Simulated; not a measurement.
**Question.** CdTe (rock salt, space group No. 225) is relaxed with plane-wave PAW r²SCAN. What lattice parameters of the conventional cell result?

**Answer.** a = 6.083 Å.

**Question.** Is it a metal or does it have a gap at this level?

**Answer.** No gap at this level.

Space group Fm-3m (rock salt). This is a known high-pressure phase of the composition, computed here at zero pressure and temperature. The r²SCAN relaxation kept the symmetry of its start; its stability against distortions is not shown here. Scalar-relativistic: spin–orbit coupling is off unless named, which matters more the heavier the elements.

Potentials: the later of the program's two PAW sets.
